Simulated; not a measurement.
A run. Input:

Input:
```yaml
crystal:
  lattice:
    - [3.241153148, 0.0, 0.0]
    - [-1.620576574, 2.8069209637, 0.0]
    - [0.0, 0.0, 3.1944855919]
  atoms:
    - { symbol: Mo, position: [0.0, 0.0, 0.0] }
    - { symbol: P, position: [0.3333333333, 0.6666666667, 0.5] }
kpoints:
  mp_grid: { grid: [14, 14, 13] }
basis: { xc_grid: 2 }
hamiltonian:
  xc: pbe
  pseudopotentials: { paw: { folder: ./paw }, kind: paw }
scf:
  occupations: { method: gaussian, width: 0.05 }
relax:
  f_tol: 0.01
  max_steps: 60
  cell: { stress_tol: 0.015 }
output: { eigenvalues: true }
```

Output (shortened):

```
Pseudopotential: Mo, paw, valence charge 14
Pseudopotential: P, paw, valence charge 5
Functional definition: PBE
Crystal: 2 atoms, lattice volume = 29.062 Å³
Basis set: ecut = 420 eV, 575 PW (Γ), exchange–correlation on 48×48×48 points (8 copies of the dense FFT grid, shifted against one another)
Bands: 14, of which v1, the nominal top of the filled ones, is band 10 counted from 1 (9 counted from 0)
Symmetry: 12 space group operations
Space group: P-6m2 (ITA 187), of the structure as read, at distance tolerance 3.1e-5 Å
k-points: 168 of 2548 (time reversal used)
SCF iter   1: F=—  HF=-5714.077404 eV  |F-HF|=—  |Δ(HF+E_count)|=         —  Δρ=9.52e-2  dr2=3.86e0  ethr=3.10e-3  ⟨swp⟩=6.0  Hψ=14122  notcnv=0
preconditioner: auto → none
SCF iter   2: F=—  HF=-5713.534992 eV  |F-HF|=—  |Δ(HF+E_count)|=   5.42e-1  Δρ=6.45e-2  dr2=1.82e0  ethr=3.10e-3  ⟨swp⟩=2.1  Hψ=4480  notcnv=0  defer=61
SCF iter   3: F=—  HF=-5713.100721 eV  |F-HF|=—  |Δ(HF+E_count)|=   4.34e-1  Δρ=3.69e-3  dr2=1.80e-3  ethr=3.10e-3  ⟨swp⟩=3.1  Hψ=4581  notcnv=0  defer=61
SCF iter   4: F=—  HF=-5713.101925 eV  |F-HF|=—  |Δ(HF+E_count)|=   1.20e-3  Δρ=9.10e-4  dr2=1.57e-4  ethr=9.47e-6  ⟨swp⟩=2.3  Hψ=5469  notcnv=0  defer=61
SCF iter   5: F=—  HF=-5713.101971 eV  |F-HF|=—  |Δ(HF+E_count)|=   4.60e-5  Δρ=1.86e-4  dr2=8.23e-6  ethr=8.29e-7  ⟨swp⟩=2.1  Hψ=3634  notcnv=0  defer=61
SCF iter   6: F=—  HF=-5713.101972 eV  |F-HF|=—  |Δ(HF+E_count)|=   1.22e-7  Δρ=2.89e-5  dr2=1.13e-7  ethr=4.33e-8  ⟨swp⟩=2.1  Hψ=3316  notcnv=0  defer=61
SCF iter   7: F=-5713.101972 eV  HF=-5713.101972 eV  |F-HF|=9.66e-10  |Δ(HF+E_count)|=   8.83e-8  Δρ=4.99e-6  dr2=4.64e-9  ethr=5.26e-10  ⟨swp⟩=6.8  Hψ=10029  notcnv=0
SCF 1 converged in 7 iterations: F = -5713.101972 eV  dr2 = 4.64e-9
relax step   1: F+E_penalty+E_count = -5713.10197166 eV  Δ(F+E_penalty+E_count) = +0.000e0 eV  max|allowed force component| = 1.850e-17 eV/Å  Δτ_max = 0.0000 Å  P = +0.002 GPa  Ω = 29.062 Å³  (7 SCF iters, dr2 threshold 1.00e-7 eV, accepted)
Crystal: 2 atoms, lattice volume = 29.066 Å³
iter 1 solved again at ethr=3.27e-9 eV; its pass at ethr=3.10e-3 eV (dr2=6.22e-7 eV) is discarded
SCF iter   1: F=—  HF=-5713.101971 eV  |F-HF|=—  |Δ(HF+E_count)|=         —  Δρ=5.44e-5  dr2=8.21e-7  ethr=3.27e-9  ⟨swp⟩=3.0  Hψ=16023  notcnv=0
preconditioner: auto → none
SCF iter   2: F=—  HF=-5713.101970 eV  |F-HF|=—  |Δ(HF+E_count)|=   7.62e-7  Δρ=1.91e-5  dr2=5.57e-8  ethr=3.27e-9  ⟨swp⟩=2.2  Hψ=3456  notcnv=0
SCF iter   3: F=—  HF=-5713.101970 eV  |F-HF|=—  |Δ(HF+E_count)|=   3.33e-9  Δρ=5.80e-6  dr2=4.02e-9  ethr=2.93e-10  ⟨swp⟩=1.9  Hψ=3102  notcnv=0
iter 4 did not close the SCF: its close was put off for the readings that it lacked (scf_convergence_deferred on its scf_iter line)
SCF iter   4: F=-5713.101970 eV  HF=-5713.101970 eV  |F-HF|=6.37e-12  |Δ(HF+E_count)|=  6.10e-10  Δρ=3.54e-7  dr2=1.08e-11  ethr=2.12e-11  ⟨swp⟩=1.0  Hψ=2371  notcnv=0
iter 5 did not close the SCF: its close was put off for the readings that it lacked (scf_convergence_deferred on its scf_iter line)
SCF iter   5: F=-5713.101970 eV  HF=-5713.101970 eV  |F-HF|=9.09e-13  |Δ(HF+E_count)|=  8.19e-12  Δρ=6.25e-8  dr2=7.46e-13  ethr=1.00e-12  ⟨swp⟩=1.1  Hψ=2366  notcnv=0
iter 6 did not close the SCF: its close was put off for the readings that it lacked (scf_convergence_deferred on its scf_iter line)
SCF iter   6: F=-5713.101970 eV  HF=-5713.101970 eV  |F-HF|=9.09e-13  |Δ(HF+E_count)|=  9.09e-13  Δρ=2.25e-8  dr2=5.36e-14  ethr=1.00e-12  ⟨swp⟩=1.0  Hψ=2352  notcnv=0
iter 7 did not close the SCF: its close was put off for the readings that it lacked (scf_convergence_deferred on its scf_iter line)
SCF iter   7: F=-5713.101970 eV  HF=-5713.101970 eV  |F-HF|=4.55e-12  |Δ(HF+E_count)|=  1.82e-12  Δρ=3.00e-9  dr2=2.70e-15  ethr=1.00e-12  ⟨swp⟩=1.0  Hψ=2352  notcnv=0
SCF iter   8: F=-5713.101970 eV  HF=-5713.101970 eV  |F-HF|=0.00e0  |Δ(HF+E_count)|=  1.82e-12  Δρ=4.23e-10  dr2=6.13e-17  ethr=1.00e-12  ⟨swp⟩=1.0  Hψ=5376  notcnv=0
SCF 2 converged in 8 iterations: F = -5713.101970 eV  dr2 = 6.13e-17
relax step   2: F+E_penalty+E_count = -5713.10197040 eV  Δ(F+E_penalty+E_count) = +1.262e-6 eV  max|allowed force component| = 2.313e-17 eV/Å  Δτ_max = 0.0000 Å  P = -0.008 GPa  Ω = 29.066 Å³  energy of the carried Pulay correction = -4.239e-7 eV  (8 SCF …
Crystal: 2 atoms, lattice volume = 29.064 Å³
iter 1 solved again at ethr=1.07e-9 eV; its pass at ethr=3.10e-3 eV (dr2=2.04e-7 eV) is discarded
SCF iter   1: F=—  HF=-5713.101973 eV  |F-HF|=—  |Δ(HF+E_count)|=         —  Δρ=3.12e-5  dr2=2.71e-7  ethr=1.07e-9  ⟨swp⟩=3.1  Hψ=16138  notcnv=0
preconditioner: auto → none
SCF iter   2: F=—  HF=-5713.101972 eV  |F-HF|=—  |Δ(HF+E_count)|=   6.08e-7  Δρ=1.14e-5  dr2=2.01e-8  ethr=1.07e-9  ⟨swp⟩=2.3  Hψ=3497  notcnv=0
SCF iter   3: F=—  HF=-5713.101972 eV  |F-HF|=—  |Δ(HF+E_count)|=   1.21e-9  Δρ=3.33e-6  dr2=1.36e-9  ethr=1.06e-10  ⟨swp⟩=1.9  Hψ=3153  notcnv=0
SCF iter   4: F=—  HF=-5713.101972 eV  |F-HF|=—  |Δ(HF+E_count)|=  2.15e-10  Δρ=2.31e-7  dr2=5.06e-12  ethr=7.13e-12  ⟨swp⟩=1.0  Hψ=2352  notcnv=0
iter 5 did not close the SCF: its close was put off for the readings that it lacked (scf_convergence_deferred on its scf_iter line)
SCF iter   5: F=-5713.101972 eV  HF=-5713.101972 eV  |F-HF|=0.00e0  |Δ(HF+E_count)|=  1.82e-12  Δρ=4.12e-8  dr2=4.68e-13  ethr=1.00e-12  ⟨swp⟩=1.0  Hψ=2352  notcnv=0
iter 6 did not close the SCF: its close was put off for the readings that it lacked (scf_convergence_deferred on its scf_iter line)
SCF iter   6: F=-5713.101972 eV  HF=-5713.101972 eV  |F-HF|=9.09e-13  |Δ(HF+E_count)|=  1.82e-12  Δρ=1.39e-8  dr2=1.93e-14  ethr=1.00e-12  ⟨swp⟩=1.0  Hψ=2352  notcnv=0
iter 7 did not close the SCF: its close was put off for the readings that it lacked (scf_convergence_deferred on its scf_iter line)
SCF iter   7: F=-5713.101972 eV  HF=-5713.101972 eV  |F-HF|=1.82e-12  |Δ(HF+E_count)|=  1.82e-12  Δρ=2.63e-9  dr2=3.21e-15  ethr=1.00e-12  ⟨swp⟩=1.0  Hψ=2352  notcnv=0
iter 8 did not close the SCF: its close was put off for the readings that it lacked (scf_convergence_deferred on its scf_iter line)
SCF iter   8: F=-5713.101972 eV  HF=-5713.101972 eV  |F-HF|=0.00e0  |Δ(HF+E_count)|=    0.00e0  Δρ=3.69e-10  dr2=2.89e-17  ethr=1.00e-12  ⟨swp⟩=1.0  Hψ=2352  notcnv=0
SCF iter   9: F=-5713.101972 eV  HF=-5713.101972 eV  |F-HF|=1.82e-12  |Δ(HF+E_count)|=    0.00e0  Δρ=2.37e-10  dr2=2.52e-17  ethr=1.00e-12  ⟨swp⟩=2.0  Hψ=6072  notcnv=0
SCF 3 converged in 9 iterations: F = -5713.101972 eV  dr2 = 2.52e-17
relax step   3: F+E_penalty+E_count = -5713.10197241 eV  Δ(F+E_penalty+E_count) = -7.444e-7 eV  max|allowed force component| = 1.850e-17 eV/Å  Δτ_max = 0.0000 Å  P = +0.000 GPa  Ω = 29.064 Å³  energy of the carried Pulay correction = -1.296e-7 eV  (9 SCF iters, accepted)
Crystal: 2 atoms, lattice volume = 29.064 Å³
iter 1 solved again at ethr=7.04e-8 eV; its pass at ethr=3.10e-3 eV (dr2=1.34e-5 eV) is discarded
SCF iter   1: F=—  HF=-5713.101973 eV  |F-HF|=—  |Δ(HF+E_count)|=         —  Δρ=6.10e-7  dr2=3.95e-11  ethr=7.04e-8  ⟨swp⟩=3.1  Hψ=20499  notcnv=0
preconditioner: auto → none
SCF iter   2: F=—  HF=-5713.101972 eV  |F-HF|=—  |Δ(HF+E_count)|=   7.48e-7  Δρ=3.56e-7  dr2=1.27e-11  ethr=1.00e-12  ⟨swp⟩=3.2  Hψ=5315  notcnv=0
SCF iter   3: F=—  HF=-5713.101972 eV  |F-HF|=—  |Δ(HF+E_count)|=  1.82e-12  Δρ=2.41e-7  dr2=5.27e-12  ethr=1.00e-12  ⟨swp⟩=1.0  Hψ=2352  notcnv=0
iter 4 did not close the SCF: its close was put off for the readings that it lacked (scf_convergence_deferred on its scf_iter line)
SCF iter   4: F=-5713.101972 eV  HF=-5713.101972 eV  |F-HF|=0.00e0  |Δ(HF+E_count)|=  1.82e-12  Δρ=4.04e-8  dr2=1.33e-13  ethr=1.00e-12  ⟨swp⟩=1.0  Hψ=2352  notcnv=0
iter 5 did not close the SCF: its close was put off for the readings that it lacked (scf_convergence_deferred on its scf_iter line)
SCF iter   5: F=-5713.101972 eV  HF=-5713.101972 eV  |F-HF|=0.00e0  |Δ(HF+E_count)|=    0.00e0  Δρ=2.56e-9  dr2=5.53e-16  ethr=1.00e-12  ⟨swp⟩=1.0  Hψ=2352  notcnv=0
iter 6 did not close the SCF: its close was put off for the readings that it lacked (scf_convergence_deferred on its scf_iter line)
SCF iter   6: F=-5713.101972 eV  HF=-5713.101972 eV  |F-HF|=1.82e-12  |Δ(HF+E_count)|=  1.82e-12  Δρ=5.47e-10  dr2=2.93e-17  ethr=1.00e-12  ⟨swp⟩=1.0  Hψ=2352  notcnv=0
iter 7 did not close the SCF: its close was put off for the readings that it lacked (scf_convergence_deferred on its scf_iter line)
SCF iter   7: F=-5713.101972 eV  HF=-5713.101972 eV  |F-HF|=2.73e-12  |Δ(HF+E_count)|=  4.55e-12  Δρ=1.76e-10  dr2=4.58e-18  ethr=1.00e-12  ⟨swp⟩=1.0  Hψ=2352  notcnv=0
SCF iter   8: F=-5713.101972 eV  HF=-5713.101972 eV  |F-HF|=1.82e-12  |Δ(HF+E_count)|=  9.09e-13  Δρ=2.69e-11  dr2=2.45e-19  ethr=1.00e-12  ⟨swp⟩=1.2  Hψ=5593  notcnv=0
SCF 4 converged in 8 iterations: F = -5713.101972 eV  dr2 = 2.45e-19
relax step   4: F+E_penalty+E_count = -5713.10197219 eV  Δ(F+E_penalty+E_count) = +2.233e-7 eV  max|allowed force component| = 1.850e-17 eV/Å  Δτ_max = 0.0000 Å  P = +0.000 GPa  Ω = 29.064 Å³  stress off target by 2.94e-4 GPa  SCF on the basis re-selected at …
basis re-selected at this cell: Δ(F+E_penalty+E_count) = +2.233e-7 eV, ΔP = +0.000 GPa vs the last step
the relaxation is at rest under the 12 symmetry operations that the run kept from its start: a minimum is not shown …
SCF converged after 8 iterations
Stability not checked: this state was not tested for a lower state beside it, because too few of the mixer's solves of this state at the end of the SCF gave a …
Free energy (F): -5713.101972 eV
Harris-Foulkes:  -5713.101972 eV  (|F-HF|=1.82e-12)
Internal energy: -5713.100989 eV  (E = F + TS)
E sigma→0 (E₀):  -5713.101480 eV
Entropy (-TS):   -0.000983 eV (-0.492 meV/atom)
Fermi energy:    16.973037 eV
--- Per-component energies (eV) ---
  E_band       = -67.474089
  E_kinetic    = 495.376401
  E_local      = -1017.758897  (includes V_loc(G=0)·N_el)
  E_nonlocal   = 180.772413
  E_hartree    = 362.531218
  E_xc         = -251.007478
  E_vxc        = -283.343190  (∫ρ·V_xc dr)
  E_paw        = -3770.273859  (= ΣΔE_a)
  E_vpaw       = -167.583302  (= ΣTr[D̂ρ^β])
  E_aug_tail   = 0.000050  (compensation charges beyond the density's cutoff)
  E_ewald      = -1712.740837
  E_smearing   = -0.000983  (= −TS)
  E_closure    =  0.000000  (closes the sum)
  Σ components = -5713.101972   (vs F -5713.101972, Δ=0.00e0)
  [band-id]    e_kinetic+e_local+e_nonlocal+2·e_hartree+e_vxc+e_vpaw+e_augmentation_tail = -67.474089   (vs E_band -67.474089, Δ=-1.75e-9)
--- Forces (eV/Å), atoms counted from 1 ---
  atom   1  Mo     0.00000000     0.00000000     0.00000000
  atom   2  P      0.00000000     0.00000000     0.00000000
  max |Σ_I F_I| component: 2.78e-16 eV/Å
--- Stress (GPa, compression-positive) ---
        0.000250       0.000000       0.000000
        0.000000       0.000250       0.000000
        0.000000       0.000000       0.000294
  P = ⅓ Tr σ = 0.0003 GPa (0.003 kbar)
--- Band table (eV; the first three rows and the last of 168) ---
  k-point 0: bands = ["-44.2241", "-18.3614", "-18.1679", "-18.1679", "3.1417", "12.8823", "13.6925", "13.6925", "16.3152", "17.2518", "17.2518", "21.0524", "21.0524", "22.4545"]
  k-point 1: bands = ["-44.2229", "-18.3782", "-18.1664", "-18.1664", "3.2370", "12.7649", "13.7375", "13.7375", "16.2634", "17.0058", "17.0058", "21.2466", "21.2466", "22.5393"]
  k-point 2: bands = ["-44.2198", "-18.4246", "-18.1624", "-18.1624", "3.5150", "12.3543", "13.8651", "13.8651", "16.2788", "16.4646", "16.4646", "21.4834", "21.4834", "22.7706"]
  k-point 167: bands = ["-44.1719", "-18.5642", "-18.3783", "-18.3249", "6.1887", "10.2620", "11.3179", "13.6716", "15.6673", "18.5278", "20.1495", "20.7335", "21.3530", "21.9620"]
--- Relaxed structure (3 steps of the walk, 2 accepted, 1 SCFs on fresh bases) ---
  F+E_penalty+E_count = -5713.10197219 eV   max|allowed force component| = 1.850e-17 eV/Å   (the final SCF, on the basis selected at the relaxed cell)
  cell:  # Å, volume = 29.0638 Å³
    - [3.2414534479792727, 0.0, 0.0]
    - [-1.6207267239896364, 2.8071810311347103, 0.0]
    - [0.0, 0.0, 3.194051136935212]
  atoms:
    - { symbol: Mo, position: [-2.368611232298286e-56, -3.7007434155248937e-17, 0.0] }
    - { symbol: P, position: [0.3333333333333333, 0.6666666666666666, 0.5] }
```

Cost: roughly 18 core-seconds on shared cores.

The cell was relaxed with PBE under the symmetry of its start. The run is not spin-polarised. Scalar-relativistic: spin–orbit coupling is off unless named, which matters more the heavier the elements.

Potentials: the earlier of the program's two PAW sets.

The program is a plane-wave DFT code.
